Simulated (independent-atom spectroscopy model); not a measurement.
**Bi₂Se₃: microprobe k-ratios**

Material: Bi₂Se₃, density 6.82 g/cm³ (nominal value). k-ratios are calculated against notional pure-element standards by Monte Carlo with 8000 tracks; absorption is included, secondary fluorescence is not, and H to Be give no line.

Input settings:

```yaml
task: "epma"
elements: ["Bi", "Se"]
counts: [2, 3]
density: 6.82   # g/cm^3
beam_energy: 20.0   # keV
take_off_angle: 40   # deg
```

Beam 20 keV at normal incidence, take-off angle 40°.

```csv
line,mass share (%),k-ratio,k / mass fraction,escaping fraction,mean depth (nm)
Bi Mα,63.8,0.530,0.83,0.61,420
Se Lα,36.2,0.263,0.73,0.43,440
```

Run: 0.86 s of CPU time on 1 thread of Intel(R) Xeon(R) Processor @ 2.60GHz (shared host), peak memory 0.87 GiB. The time includes the standards where they had not yet been cached.
